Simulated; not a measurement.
SrGa$_{4}$:
```
SrGa4
1.0
   -2.21499     2.21499     5.33915
    2.21499    -2.21499     5.33915
    2.21499     2.21499    -5.33915
Sr Ga
1 4
Direct
  0.00000   0.00000   0.00000
  0.61771   0.61771   0.00000
  0.38229   0.38229   0.00000
  0.75000   0.25000   0.50000
  0.25000   0.75000   0.50000
```

Relaxed with r²SCAN.

Question: Which orbitals make up the states near the Fermi level in DFT-r²SCAN with PAW potentials?

Answer: Within 0.5 eV of the Fermi level: Ga 4p 75 %, Ga 4s 16 %, outside the projected shells 7 %. Projections are on Löwdin-orthogonalised atomic valence shells; empty p or d shells of many metals are not among them.

Question: Tabulate the density of states.

Answer: States/eV per cell of 5 atoms, in 0.25 eV bins, energy from the Fermi level.

| E (eV) | total | Ga 4p | Ga 4s | Sr 5s |
|---|---|---|---|---|
| -7.85 | 1.32 | 0.55 | 0.71 | 0.02 |
| -7.60 | 1.04 | 0.46 | 0.54 | 0.01 |
| -7.35 | 0.88 | 0.40 | 0.45 | 0.01 |
| -7.10 | 0.74 | 0.34 | 0.38 | 0.00 |
| -6.85 | 0.66 | 0.30 | 0.34 | 0.00 |
| -6.60 | 0.81 | 0.36 | 0.43 | 0.00 |
| -6.35 | 0.93 | 0.42 | 0.48 | 0.00 |
| -6.10 | 1.61 | 0.79 | 0.75 | 0.03 |
| -5.85 | 1.62 | 0.81 | 0.75 | 0.02 |
| -5.60 | 1.53 | 0.77 | 0.71 | 0.01 |
| -5.35 | 1.32 | 0.67 | 0.61 | 0.01 |
| -5.10 | 0.97 | 0.50 | 0.45 | 0.00 |
| -4.85 | 0.86 | 0.45 | 0.38 | 0.01 |
| -4.60 | 0.73 | 0.38 | 0.33 | 0.00 |
| -4.35 | 0.89 | 0.46 | 0.39 | 0.00 |
| -4.10 | 1.42 | 0.85 | 0.51 | 0.02 |
| -3.85 | 1.19 | 0.79 | 0.35 | 0.02 |
| -3.60 | 1.23 | 0.88 | 0.28 | 0.02 |
| -3.35 | 1.49 | 1.16 | 0.25 | 0.03 |
| -3.10 | 1.54 | 1.25 | 0.21 | 0.02 |
| -2.85 | 1.46 | 1.21 | 0.19 | 0.02 |
| -2.60 | 2.33 | 2.04 | 0.19 | 0.02 |
| -2.35 | 2.50 | 2.18 | 0.19 | 0.03 |
| -2.10 | 2.65 | 2.31 | 0.20 | 0.02 |
| -1.85 | 2.37 | 2.06 | 0.18 | 0.02 |
| -1.60 | 2.15 | 1.85 | 0.18 | 0.01 |
| -1.35 | 1.87 | 1.57 | 0.19 | 0.01 |
| -1.10 | 1.74 | 1.44 | 0.19 | 0.01 |
| -0.85 | 1.70 | 1.40 | 0.19 | 0.01 |
| -0.60 | 1.63 | 1.33 | 0.18 | 0.01 |
| -0.35 | 1.25 | 0.98 | 0.17 | 0.01 |
| -0.10 | 1.05 | 0.82 | 0.14 | 0.01 |
| 0.15 | 0.90 | 0.67 | 0.15 | 0.01 |
| 0.40 | 1.18 | 0.80 | 0.25 | 0.01 |
| 0.65 | 1.03 | 0.64 | 0.26 | 0.03 |
| 0.90 | 1.51 | 0.82 | 0.43 | 0.04 |
| 1.15 | 2.61 | 1.26 | 0.79 | 0.04 |
| 1.40 | 2.99 | 1.46 | 0.87 | 0.09 |
| 1.65 | 2.22 | 1.18 | 0.54 | 0.04 |
| 1.90 | 2.11 | 1.11 | 0.51 | 0.06 |
| 2.15 | 2.60 | 1.35 | 0.58 | 0.07 |
| 2.40 | 2.89 | 1.54 | 0.46 | 0.06 |
| 2.65 | 2.60 | 1.41 | 0.35 | 0.06 |
| 2.90 | 2.59 | 1.38 | 0.34 | 0.08 |
| 3.15 | 2.97 | 1.52 | 0.41 | 0.12 |
| 3.40 | 2.70 | 1.30 | 0.38 | 0.11 |
| 3.65 | 2.66 | 1.25 | 0.38 | 0.10 |
| 3.90 | 3.47 | 1.50 | 0.50 | 0.14 |
| 4.15 | 3.38 | 1.33 | 0.43 | 0.14 |
| 4.40 | 3.04 | 1.19 | 0.33 | 0.10 |

Space group I4/mmm. The first step of the workflow began from a Materials Project structure, measured or hypothetical; the Crystallography Open Database files this formula in space group No. 139, but the cells were not matched. Whether it is the stable phase at ambient conditions was not checked. The r²SCAN relaxation kept the symmetry of its start; its stability against distortions is not shown here. Spin–orbit coupling is left out wherever it is not named.

Potentials: the later of the program's two PAW sets.
